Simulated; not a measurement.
## Trial structures of CsCu2Cl3

CsCu2Cl3 was placed in 7 structures, taken from a database of computed structures, borrowed from other compounds or built from prototypes, and relaxed with PBEsol and then r2SCAN+rVV10, symmetry kept. Energies are static, from a final single point; gaps are the least over its mesh and special points. Computed values for non-magnetic cells; some structures come from databases, others from prototypes and may be hypothetical.

| start | ends in | volume (Å³/atom) | energy, r2SCAN+rVV10 (meV/atom) | gap, r2SCAN+rVV10 (eV) | shaken (PBEsol) |
| --- | --- | --- | --- | --- | --- |
| database cell Cmcm (12 atoms) | Cmcm | 24.71 | 0 | 2.28 | not tested |
| SrCu2O3 type (No. 65) | Cmmm | 29.64 | 165 | 1.66 | falls 100 meV |
| LaAl2Cu3 type (No. 65) | Cmmm | 25.79 | 332 | 0.82 | falls 269 meV |
| YB2Ru3 type (No. 191) | P6/mmm | 21.66 | 228 | 0.70 | falls 231 meV |
| CeAl2Cu3 type (No. 65) | Cmmm | 25.79 | 332 | 0.82 | falls 269 meV |
| CaSm2S3 type (No. 164) | P-3m1 | 21.66 | 236 | 1.25 | falls 211 meV |
| MnCd2Te3 type (No. 156) | P3m1 | 25.39 | 229 | 0.61 | falls 41 meV |

Energies count from the lowest cell; the last column tells what a randomly displaced small cell does when relaxed without symmetry, which tests only the distortions that fit it.

Of the symmetric cells the lowest is the one started from database cell Cmcm (12 atoms), which ends in Cmcm (No. 63), 165 meV an atom below the next (SrCu2O3 type (No. 65)). Other structures, not tried here, could lie lower.

The start from CeAl2Cu3 type (No. 65) relaxes into the same structure as LaAl2Cu3 type (No. 65). The falls are PBEsol's, in meV an atom on the shaken cell's own mesh; a cell that falls isn't a minimum, and its place in the table may change once it distorts.

The cells in order of energy (the first three):
- database cell Cmcm (12 atoms): Cmcm, 24.71 Å³ an atom. Cs has 8 Cl at 3.45–3.58 Å; Cu has 4 Cl at 2.27–2.44 Å; Cl has 4 Cu at 2.44 Å and 2 Cs at 3.58 Å; Cl has 2 Cu at 2.27 Å and 3 Cs at 3.45–3.53 Å.
- SrCu2O3 type (No. 65): Cmmm, 29.64 Å³ an atom. Cs is surrounded by 8 Cl at 3.36–3.66 Å; Cu is surrounded by 2 Cl at 2.15–2.19 Å; Cl is surrounded by 1 Cu at 2.15 Å and 2 Cs at 3.36 Å; Cl is surrounded by 2 Cu at 2.19 Å and 4 Cs at 3.66 Å.
- YB2Ru3 type (No. 191): P6/mmm, 21.66 Å³ an atom. Cs is surrounded by 2 Cs at 3.43 Å and 12 Cl at 3.73 Å; Cu is surrounded by 6 Cl at 2.57 Å; Cl is surrounded by 4 Cu at 2.57 Å and 4 Cs at 3.73 Å.

The lowest symmetric cell:
```yaml
crystal:
  lattice:
    - [4.85445, -5.77079, 0.00000]
    - [4.85445, 5.77079, 0.00000]
    - [0.00000, 0.00000, 5.29327]
  atoms:
    - { symbol: Cs, position: [0.68075, 0.31925, 0.75000] }
    - { symbol: Cs, position: [0.31925, 0.68075, 0.25000] }
    - { symbol: Cu, position: [0.83417, 0.83417, 0.00000] }
    - { symbol: Cu, position: [0.16583, 0.16583, 0.00000] }
    - { symbol: Cu, position: [0.16583, 0.16583, 0.50000] }
    - { symbol: Cu, position: [0.83417, 0.83417, 0.50000] }
    - { symbol: Cl, position: [0.11031, 0.88969, 0.75000] }
    - { symbol: Cl, position: [0.88969, 0.11031, 0.25000] }
    - { symbol: Cl, position: [0.59165, 0.84359, 0.75000] }
    - { symbol: Cl, position: [0.40835, 0.15641, 0.25000] }
    - { symbol: Cl, position: [0.15641, 0.40835, 0.75000] }
    - { symbol: Cl, position: [0.84359, 0.59165, 0.25000] }
```

The runs are scalar-relativistic, without spin-orbit coupling.

Wall time of the runs with 6 to 12 atoms in the input: r2SCAN+rVV10 single point (7 runs), 30 to 95 s each; r2SCAN+rVV10 relaxation (7 runs), 97 s to 8 min each; PBEsol relaxation (13 runs), 27 s to 20 min each. They ran on 2 to 4 threads of various Arm Neoverse and Intel Xeon processors. Launch command of the longest: `dft run input.yaml --threads 2 --pin off --max-ram 2211MiB --backend cpu --events-out ev --progress --plain --runs-dir out`. Each time covers all that its run computed. The hosts were shared, so the times are rough. The program was a development build.
